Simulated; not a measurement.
## How the vibrations of FeNi change with volume

Computed with DFT LDA, scalar-relativistic, plane waves, PAW. Settings: 420 eV plane-wave cutoff, Γ-centred 18×18×12 mesh, Gaussian smearing of 0.20 eV. Collinear spin, site moments 2.3, 0.7 μB. Phonons by linear response, acoustic sum rule imposed.

Equilibrium structure at this level:
```
Fe Ni
1.0
     2.42702    0.00000    0.00000
     0.00000    2.42702    0.00000
     0.00000    0.00000    3.50540
Fe Ni
1 1
Direct
  0.00000 0.00000 0.00000
  0.50000 0.50000 0.50000
```

In a metal, frequencies depend on the k mesh and the smearing, soft modes most.

Cells at 0.98 and 1.02 times the equilibrium volume were relaxed in shape and atoms as far as symmetry leaves them free; γ = −d ln ν / d ln V, modes matched by rank.

(1) Give the optical frequencies at Γ (cm⁻¹) at the three volumes and the mode Grüneisen parameters.

(2) What pressures hold the two strained cells, and what bulk modulus follows?

Results:

(1)
```tsv
0.98 V	V	1.02 V	γ	degeneracy
223	216	209	1.59	2
315	303	292	1.87	1
```

(2) 4.88 GPa at 0.98 V and -4.39 GPa at 1.02 V, so B = −dP/d ln V ≈ 232 GPa.

Time and hardware: 6 of the runs behind this took 80 s to 6 min of wall time each (median 2.4 min), on one thread of Arm Neoverse V1 or Intel Xeon 6975P-C (Granite Rapids). The hosts were shared with other jobs. The program was a development build.
